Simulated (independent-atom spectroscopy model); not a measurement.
Simulated: angle-resolved photoelectron peak ratio of a uniform film on a substrate, with effective attenuation lengths from TPP-2M inelastic mean free paths (nominal band gaps) corrected for elastic scattering by the single-scattering albedo, Dirac-Hartree-Slater cross sections, magic-angle geometry in the dipole approximation. Angles are from the surface normal. Film CeO₂ (6.62 g/cm³) on SrTiO₃ (5.12 g/cm³), photon energy 1486.7 eV, peaks Ce 3d5/2 (film) and Ti 2p3/2 (substrate).

Attenuation lengths: 0.988 nm for the film peak in the film, 1.51 nm for the substrate peak in the film and 1.69 nm in the substrate.

Problem. The model is R = R∞·[1 − exp(−d/(L_f cos θ))]/exp(−d/(L_s cos θ)), with L_f and L_s the lengths of the film and substrate peaks in the film, and R∞ = 4.698 the ratio of the two bulk signals. How thick is the film?

```
emission angle (°)  film/substrate ratio
                 0                  1.82
                10                  1.85
                20                  1.95
                30                  2.12
                40                  2.43
                45                  2.65
                50                  2.94
                55                  3.34
```

Solution. d = 0.36 nm. At normal emission 1 − exp(−d/L_f) = 0.305 and exp(−d/L_s) = 0.788, which gives R ≈ 1.82.
